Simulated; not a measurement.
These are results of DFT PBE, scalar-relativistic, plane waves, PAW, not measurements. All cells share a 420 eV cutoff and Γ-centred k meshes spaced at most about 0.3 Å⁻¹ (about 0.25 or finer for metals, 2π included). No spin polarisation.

These are static total energies at zero pressure.

Two relaxed structures of ZrTlAs:

A.

Space group P4/nmm:1 (No. 129). a = 4.502 Å, b = 4.502 Å, c = 8.230 Å, α = 90.00°, β = 90.00°, γ = 90.00°
```
atom  site  symmetry       x       y       z
  Zr    2a      -4m2  0.0000  0.0000  0.0000
  Tl    2c       4mm  0.0000  0.5000  0.3525
  As    2c       4mm  0.0000  0.5000  0.8114
```

B.

Space group C2/m (No. 12). a = 9.631 Å, b = 3.565 Å, c = 8.988 Å, α = 90.00°, β = 101.28°, γ = 90.00°
| atom | site | symmetry | x | y | z |
| --- | --- | --- | --- | --- | --- |
| Zr | 4i | m | 0.8934 | 0.5000 | 0.1101 |
| Tl | 4i | m | 0.6708 | 0.5000 | 0.6085 |
| As | 4i | m | 0.8825 | 0.0000 | 0.8646 |

Question: Which is lower in energy, and by how much?

Answer: B is lower, by 28 meV/atom. A has the matlockite type, space group P4/nmm (No. 129), 27.8 Å³/atom and no gap on its mesh; B has space group C2/m (No. 12), 25.2 Å³/atom and no gap. Counting As atoms around Tl and Zr (those within 1.25 times the shortest such distance or 1.15 times the sum of covalent radii, 1.27 where that leaves under three; a plus sign parts nearer from farther groups; the shortest distance is added where it exceeds 1.18 times the sum of covalent radii), A has Zr 4, Tl 4+1 from 3.5 Å and B has Zr 5, Tl 2+1 from 3.3 Å. The denser one is the lower, and pressure would at first widen the difference. In A, Zr is surrounded by 4 As at 2.73 Å, 4 Zr at 3.18 Å and 4 Tl at 3.67 Å; Tl is surrounded by 4 As at 3.46 Å, 4 Zr at 3.67 Å, 1 As at 3.78 Å and 4 Tl at 4.00 Å; As is surrounded by 4 Zr at 2.73 Å, 4 Tl at 3.46 Å and 1 Tl at 3.78 Å. In B, Zr is surrounded by 5 As at 2.71–2.82 Å, 1 Zr at 3.12 Å, 2 Tl at 3.25 Å and 4 Zr at 3.55–3.56 Å; around Tl lie 2 Tl at 3.24 Å, 2 Zr at 3.25 Å, 2 As at 3.29 Å, 3 Tl at 3.48–3.56 Å and 1 As at 3.94 Å; As is surrounded by 5 Zr at 2.71–2.82 Å, 1 As at 2.98 Å, 2 Tl at 3.29 Å and 2 As at 3.56 Å. Both come from invented guesses.

The k mesh leaves some 4 meV/atom of noise in the energy of each metallic cell. Spin–orbit coupling, which can matter for Tl, is left out. Cells relaxed within their symmetry can be saddle points.
